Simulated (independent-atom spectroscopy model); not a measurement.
TbCoSi₃: X-ray fluorescence

Material: TbCoSi₃, density 6.478 g/cm³ (from a DFT-relaxed cell). Calculated with the Sherman equation for a thick sample under monochromatic light: primary fluorescence only, ideal detector. Only a fixed set of main lines is modelled (Kα, Kβ; from Sc Lℓ, Lη, Lα, Lβ1-4,6,15, Lγ1-3; from Gd Mα and Mβ, which are rough), and Siegbahn partners within 80 eV are merged at their weighted mean. Lines under 1 keV or 0.3 % are left out.

Input settings:

```yaml
task: "xrf"
elements: ["Tb", "Co", "Si"]
counts: [1, 1, 3]
density: 6.478   # g/cm^3
photon_energy: 20.216   # keV
incidence_angle: 45   # deg
take_off_angle: 45   # deg
```

Conditions: 20.216 keV photons, incidence 45°, take-off 45° from the surface.

```csv
energy (keV),assignment,relative intensity,depth (μm)
1.239,"Tb Mα1,2",0.33,0.48
5.546,Tb Lℓ,2.1,4.2
6.269,"Tb Lα1,2",65.5,5.6
6.284,Tb Lη,1.1,5.6
6.925,"Co Kα1,2",100.0,6.9
6.940,Tb Lβ4,12.2,6.9
6.977,Tb Lβ1,51.9,7.0
7.097,Tb Lβ3,18.1,7.3
7.116,Tb Lβ6,0.84,7.3
7.367,"Tb Lβ2,15",15.6,7.9
7.649,"Co Kβ1,3",8.8,4.5
8.105,Tb Lγ1,5.3,4.1
8.413,"Tb Lγ2,3",3.8,3.7
```

The depth is the 1/e sampling depth of each line in this geometry.

No peak is listed for Si: its lines are not excited, lie outside the range or fall under the cut.
